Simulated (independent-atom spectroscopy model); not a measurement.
Model calculation of the refractive index n = 1 − δ + i β from Henke atomic scattering factors, independent atoms; the tables cover 30 eV to 30 keV.

The intended calculation: Li₃Fe₂F₉, density 2.907 g/cm³, photon energy 1253.6 eV.

Q: This was typed. What does the program do?

```yaml
formula: Li3Fe2F9
density: -2.907   # g/cm3
photon_energy: 1253.6   # eV
```

A: It refuses the input: density must be positive. The density has a minus sign. The sound input gives δ = 3.580e-04 and β = 8.529e-05.
